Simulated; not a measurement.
FSi2:
```
FSi2
1.0
    3.86731     0.00000     0.00000
   -1.93365     3.34919     0.00000
    0.00000     0.00000    40.00000
Si F
4 2
Cartesian
  1.93365   1.11640  18.07821
  0.00000   0.00000  18.82623
  0.00000   0.00000  21.17377
  0.00000   2.23279  21.92179
  1.93365   1.11640  16.47518
  0.00000   2.23279  23.52482
```
The layer is periodic in x and y and isolated along z.

Relaxed with r²SCAN+D4.

Question: All from plane-wave PAW r²SCAN+D4, unless another level is named. Give the HSE06 ionisation potential.

Answer: 7.00 eV.

Question: Give the electron affinity (Kohn–Sham).

Answer: 5.30 eV.

Question: Next, the HSE06 gap on the r²SCAN+D4 cell?

Answer: 1.75 eV.

Question: Next, the hole effective mass, in the valley at Γ?

Answer: band 1: 0.83 mₑ; band 2: 0.13 mₑ.

Space group P-3m1 (diamond (111) sheet of 2 bilayers). The layer was typed in or built on a layer type; whether it exists free-standing was not checked. The r²SCAN+D4 relaxation kept the symmetry of its start; its stability against distortions is not shown here.

Potentials: the later of the program's two PAW sets.
